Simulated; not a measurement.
An input for a plane-wave PAW code:

```yaml
crystal:
  lattice:
    - [2.4447905208, 1.4115004653, 8.893403755]
    - [-2.4447905208, 1.4115004653, 8.893403755]
    - [0.0, -2.8230009306, 8.893403755]
  atoms:
    - { symbol: Rb, position: [0.5, 0.5, 0.5] }
    - { symbol: Ac, position: [0.0, 0.0, 0.0] }
    - { symbol: Te, position: [0.2671714471, 0.2671714471, 0.2671714471] }
    - { symbol: Te, position: [0.7328285529, 0.7328285529, 0.7328285529] }
basis:
  ecutwfc: 600
  ecutrho_ratio: 5
kpoints:
  mp_grid: { grid: [4, 4, 4] }
hamiltonian:
  xc: pbesol
scf:
  occupations: { method: gaussian, width: 0.05 }
output:
  forces: true
  stress: true
  eigenvalues: true
relax:
  f_tol: 0.04
  max_steps: 40
  cell: { stress_tol: 0.4, fix: [volume] }
```

Launched as:
```sh
dft run input.yaml --threads 4 --pin off --max-ram 4096MiB --backend cpu --events-out ev --progress --plain --runs-dir out
```

The start was a prototype's sites filled with these elements, not a measured cell.

Question: What will the run give?

Answer: Energy lowered by 4.1 meV/atom, pressure -1.8 GPa, gap on the mesh 1.89 eV (PBEsol, scalar-relativistic).

Question: About how long does the run take on 4 threads of Arm Neoverse N1, on a shared host, and how much memory does it need?

Answer: About 18 s, with a peak of 1 GiB.

What the program printed, in part:

```
Pseudopotentials: kind: paw
Pseudopotential: Rb, paw, valence charge 9, recommended cutoff 420 eV (normal), Rb.paw
Pseudopotential: Ac, paw, valence charge 21, recommended cutoff 590 eV (normal), Ac.paw
Pseudopotential: Te, paw, valence charge 16, recommended cutoff 420 eV (normal), Te.paw
Crystal: 4 atoms, lattice volume = 184.137 Å³
Basis set: ecut = 600 eV, 6143 PW (Γ), FFT grids on a1−a3, a2−a3, a3, exchange–correlation on 90×90×180 points (8 copies of the dense FFT grid, shifted against one another)
Bands: 38, of which v1, the nominal top of the filled ones, is band 31 counted from 1 (30 counted from 0)
Symmetry: 12 space group operations
Space group: R-3m (ITA 166), of the structure as read, at distance tolerance 5.7e-5 Å
k-points: 13 of 64
Initial density: superposition of atomic densities (chi_scale 0.1, normalization cell, long waves kept (reshape's long-wave potential 0.05 eV rms))
Initial wavefunctions: pseudopotential atomic-orbital guess
Functional: x = pbesol(κ = 0.804, μ = 0.12346), c = pbesol(β = 0.046)
```

```
SCF iter   1: F=—  HF=-32885.583755 eV  |F-HF|=—  |Δ(HF+E_count)|=         —  Δρ=3.48e-2  dr2=4.78e0
SCF iter   2: F=—  HF=-32884.169582 eV  |F-HF|=—  |Δ(HF+E_count)|=    1.41e0  Δρ=1.22e-2  dr2=3.85e-1
SCF iter   3: F=—  HF=-32884.061898 eV  |F-HF|=—  |Δ(HF+E_count)|=   1.08e-1  Δρ=5.34e-3  dr2=6.94e-2
SCF iter   4: F=—  HF=-32884.059278 eV  |F-HF|=—  |Δ(HF+E_count)|=   2.62e-3  Δρ=1.24e-3  dr2=4.90e-3
SCF iter   5: F=—  HF=-32884.061958 eV  |F-HF|=—  |Δ(HF+E_count)|=   2.68e-3  Δρ=4.57e-4  dr2=7.10e-4
SCF iter   6: F=—  HF=-32884.062410 eV  |F-HF|=—  |Δ(HF+E_count)|=   4.52e-4  Δρ=1.17e-4  dr2=5.38e-5
SCF iter   7: F=—  HF=-32884.062620 eV  |F-HF|=—  |Δ(HF+E_count)|=   2.10e-4  Δρ=3.24e-5  dr2=4.84e-6
SCF iter   8: F=—  HF=-32884.062627 eV  |F-HF|=—  |Δ(HF+E_count)|=   7.04e-6  Δρ=1.27e-5  dr2=3.81e-7
SCF iter   9: F=-32884.062628 eV  HF=-32884.062628 eV  |F-HF|=1.49e-8  |Δ(HF+E_count)|=   2.79e-7  Δρ=3.22e-6  dr2=2.85e-8
SCF 1 converged in 9 iterations: F = -32884.062628 eV  dr2 = 2.85e-8
...
SCF 2 converged in 6 iterations: F = -32884.078832 eV  dr2 = 6.03e-8
...
SCF iter   2: F=—  HF=-32884.078828 eV  |F-HF|=—  |Δ(HF+E_count)|=   1.17e-4  Δρ=9.15e-6  dr2=2.59e-8
SCF iter   3: F=—  HF=-32884.078833 eV  |F-HF|=—  |Δ(HF+E_count)|=   4.81e-6  Δρ=1.04e-6  dr2=4.37e-9
SCF iter   4: F=-32884.078833 eV  HF=-32884.078833 eV  |F-HF|=1.59e-9  |Δ(HF+E_count)|=   4.28e-9  Δρ=5.03e-7  dr2=1.47e-9
SCF 3 converged in 4 iterations: F = -32884.078833 eV  dr2 = 1.47e-9
```

```
SCF converged after 4 iterations
Free energy (F): -32884.078833 eV
E sigma→0 (E₀):  -32884.078833 eV
Fermi energy:    6.628220 eV
--- Forces (eV/Å), atoms counted from 1 ---
  atom   1  Rb     0.00000000     0.00000000     0.00000000
  atom   2  Ac     0.00000000     0.00000000     0.00000000
  atom   3  Te     0.00000000     0.00000000     0.01922154
  atom   4  Te     0.00000000     0.00000000    -0.01922154
--- Stress (GPa, compression-positive) ---
       -1.638773       0.000000       0.000000
        0.000000      -1.638773       0.000000
        0.000000       0.000000      -2.006823
  P = ⅓ Tr σ = -1.7615 GPa (-17.615 kbar)
--- Relaxed structure (2 steps of the walk, 2 accepted, 1 SCFs on fresh bases) ---
  F+E_penalty+E_count = -32884.07883252 eV   max|allowed force component| = 1.922e-2 eV/Å   (the final SCF, on the basis selected at the relaxed cell)
  cell:  # Å, volume = 184.1374 Å³
    - [2.45266, 1.41605, 8.83640]
    - [-2.45266, 1.41605, 8.83640]
    - [0.00000, -2.83209, 8.83640]
  atoms:
    - { symbol: Rb, position: [0.50000, 0.50000, 0.50000] }
    - { symbol: Ac, position: [0.00000, 0.00000, 0.00000] }
    - { symbol: Te, position: [0.26492, 0.26492, 0.26492] }
    - { symbol: Te, position: [0.73508, 0.73508, 0.73508] }
```

Total energies depend on the potentials used, so only differences within one code and one set of settings carry meaning.

Semilocal functionals underestimate band gaps, commonly by a third or more. These numbers lack spin–orbit coupling.
